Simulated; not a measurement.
# Electric field gradients in Li3MgPCO7

The cell is a computed structure from the Materials Project (it need not be an observed phase).

```yaml
crystal:
  lattice:
    - [5.06750, 0.00000, 0.00000]
    - [0.00000, 6.42489, 0.00000]
    - [-0.31281, 0.00000, 8.30920]
  atoms:
    - { symbol: Li, position: [0.98256, 0.49787, 0.00039] }
    - { symbol: Li, position: [0.54377, 0.18316, 0.17214] }
    - { symbol: Li, position: [0.55318, 0.44308, 0.49792] }
    - { symbol: Li, position: [0.44682, 0.94308, 0.50208] }
    - { symbol: Li, position: [0.45623, 0.68317, 0.82786] }
    - { symbol: Li, position: [0.01744, 0.99787, 0.99961] }
    - { symbol: Mg, position: [0.97669, 0.74870, 0.28051] }
    - { symbol: Mg, position: [0.02331, 0.24870, 0.71949] }
    - { symbol: P, position: [0.03649, 0.24727, 0.33283] }
    - { symbol: P, position: [0.96351, 0.74727, 0.66717] }
    - { symbol: C, position: [0.49717, 0.74042, 0.13948] }
    - { symbol: C, position: [0.50284, 0.24042, 0.86052] }
    - { symbol: O, position: [0.67553, 0.73046, 0.03103] }
    - { symbol: O, position: [0.25124, 0.76920, 0.09483] }
    - { symbol: O, position: [0.91051, 0.06217, 0.23417] }
    - { symbol: O, position: [0.99043, 0.44349, 0.22968] }
    - { symbol: O, position: [0.56534, 0.72662, 0.29153] }
    - { symbol: O, position: [0.33627, 0.20761, 0.36723] }
    - { symbol: O, position: [0.89085, 0.27455, 0.49283] }
    - { symbol: O, position: [0.10915, 0.77455, 0.50717] }
    - { symbol: O, position: [0.66373, 0.70761, 0.63277] }
    - { symbol: O, position: [0.43466, 0.22662, 0.70847] }
    - { symbol: O, position: [0.00957, 0.94349, 0.77032] }
    - { symbol: O, position: [0.08948, 0.56217, 0.76583] }
    - { symbol: O, position: [0.74876, 0.26920, 0.90517] }
    - { symbol: O, position: [0.32447, 0.23046, 0.96897] }
```

Atoms are numbered from 1 in the order listed; like atoms form one site, named after its first atom.

All values are calculated (DFT, r2SCAN, plane waves and PAW, scalar-relativistic, 500 eV cutoff, Γ-centred 5×4×3 k-points, Fermi–Dirac smearing 0.02 eV), not measured.

Conventions: |V_zz| ≥ |V_yy| ≥ |V_xx|, η = (V_xx − V_yy)/V_zz, C_Q = eQV_zz/h. ν_Q = 3|C_Q|/[2I(2I − 1)].

Li-7: I = 3/2, Q = -40.10 mb; 25Mg: I = 5/2, Q = 199.4 mb; O-17: I = 5/2, Q = -25.58 mb. Quadrupole moments are those of Pyykkö's year-2017 table.

Q: What field gradients does the calculation give at each kind of site?

A: 

```json
{"site": "Li1", "atoms (order as listed)": "1, 6", "first shell": "6 O at 1.94–2.46 Å", "C_Q (MHz)": "0.187", "η": "0.54", "ν_Q (MHz)": "0.094"}
{"site": "Li2", "atoms (order as listed)": "2, 5", "first shell": "3 O at 1.97–2.06 Å; also 6 O at 2.55–3.22 Å", "C_Q (MHz)": "-0.317", "η": "0.17", "ν_Q (MHz)": "0.159"}
{"site": "Li3", "atoms (order as listed)": "3, 4", "first shell": "5 O at 2.03–2.51 Å", "C_Q (MHz)": "0.173", "η": "0.72", "ν_Q (MHz)": "0.087"}
{"site": "Mg", "atoms (order as listed)": "7, 8", "first shell": "5 O at 1.98–2.12 Å", "C_Q (MHz)": "-5.76", "η": "0.68", "ν_Q (MHz)": "0.864"}
{"site": "O13", "atoms (order as listed)": "13, 26", "first shell": "1 C at 1.30 Å, 2 Li at 2.01–2.18 Å; also 2 Li at 2.46–3.22 Å, 1 Mg at 2.53 Å", "C_Q (MHz)": "-7.58", "η": "0.82", "ν_Q (MHz)": "1.14"}
{"site": "O14", "atoms (order as listed)": "14, 25", "first shell": "1 C at 1.30 Å, 1 Li at 2.03 Å, 1 Mg at 2.12 Å; also 3 Li at 2.33–3.10 Å", "C_Q (MHz)": "-7.86", "η": "0.73", "ν_Q (MHz)": "1.18"}
{"site": "O15", "atoms (order as listed)": "15, 24", "first shell": "1 P at 1.57 Å, 2 Li at 2.06–2.09 Å, 1 Mg at 2.08 Å", "C_Q (MHz)": "-5.56", "η": "0.20", "ν_Q (MHz)": "0.834"}
{"site": "O16", "atoms (order as listed)": "16, 23", "first shell": "1 P at 1.54 Å, 1 Li at 1.94 Å, 1 Mg at 2.01 Å; also 1 Li at 2.84 Å", "C_Q (MHz)": "-5.44", "η": "0.13", "ν_Q (MHz)": "0.816"}
{"site": "O17", "atoms (order as listed)": "17, 22", "first shell": "1 C at 1.30 Å, 1 Mg at 2.09 Å, 1 Li at 2.33 Å; also 2 Li at 2.51–3.10 Å, 1 Mg at 2.98 Å", "C_Q (MHz)": "-7.69", "η": "0.86", "ν_Q (MHz)": "1.15"}
{"site": "O18", "atoms (order as listed)": "18, 21", "first shell": "1 P at 1.56 Å, 3 Li at 1.97–2.14 Å", "C_Q (MHz)": "-5.30", "η": "0.11", "ν_Q (MHz)": "0.795"}
{"site": "O19", "atoms (order as listed)": "19, 20", "first shell": "1 P at 1.56 Å, 1 Mg at 1.98 Å, 1 Li at 2.03 Å; also 2 Li at 3.10–3.19 Å", "C_Q (MHz)": "-5.73", "η": "0.18", "ν_Q (MHz)": "0.859"}
```

At O15, O16, O18 and O19 V_zz points along its shortest bond, to P (within 3°) in each case. At Li1 V_zz points along its shortest bond, to O (within 11°). At Li2 V_zz stands upright on the plane through its three neighbours (within 6°).

P, C have no stable isotope with a ground-state quadrupole moment in the table, so these sites are left out.

At this cell the principal stresses reach 6 GPa in size with r2SCAN, which can matter for small gradients. The largest force is 1.0 eV/Å, so the atoms aren't at the calculated equilibrium and relaxing them would move these values. With these PAW files V_zz is typically within 2 to 3 % of all-electron values, but misses above 10 % occur on Li.

A run of the calculation behind this (26 atoms in its input) took 3.4 min (wall time) on one thread of Arm Neoverse V1. Command: `dft run input.yaml --threads 1 --pin off --max-ram 2560MiB --backend cpu --events-out ev --progress --plain --runs-dir out`. The host was shared, and the program was a development build.
